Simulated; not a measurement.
# ZrTi₃C₄ and its competing phases

Method: DFT PBE, scalar-relativistic, plane waves, PAW. All cells share a 420 eV cutoff and Γ-centred k meshes spaced at most about 0.3 Å⁻¹ (about 0.25 or finer for metals, 2π included). No spin polarisation.

Formation energies are uncorrected and refer to the elements' standard structures at the same level.

All energies are static (0 K, no zero-point motion). The reference form of C is held partly by dispersion forces, which this level lacks.

The competitors are the elements and 10 reference phases of this chemical system (from databases or known types, among them Ti2C, Ti3C2, Ti8C5, TiC, Zr10C9, ZrC, ZrTi, ZrTi2), relaxed at the same level; other known phases may be missing.

The candidate was reached from: Zr and Ti ordered on rock salt sites.

Space group I4/mmm (No. 139). a = 4.449 Å, b = 4.449 Å, c = 8.858 Å, α = 90.00°, β = 90.00°, γ = 90.00°
```tsv
atom	site	symmetry	x	y	z
Zr	2b	4/mmm	0.5000	0.5000	0.0000
Ti	2a	4/mmm	0.0000	0.0000	0.0000
Ti	4d	-4m2	0.0000	0.5000	0.2500
C	4e	4mm	0.0000	0.0000	0.2439
C	4c	mmm.	0.5000	0.0000	0.0000
```

Task: Where does it stand against these competitors?

Result: Not stable. Its formation energy is -0.769 eV/atom. The lowest competing mixture at this composition is this:

```
phase      space group         source  share of atoms  ΔE_f (eV/atom)
  TiC  Fm-3m (No. 225)  textbook type          0.7500          -0.831
  ZrC  Fm-3m (No. 225)  textbook type          0.2500          -0.858
```

The mixture lies at -0.838 eV/atom, and the candidate lies 69 meV/atom above it (68 meV/atom from unrounded values). The candidate matches no cell in the subsets of the Crystallography Open Database and the Materials Project at hand. It is metastable at best. Checks: no imaginary mode on a 2×2×2 q mesh.
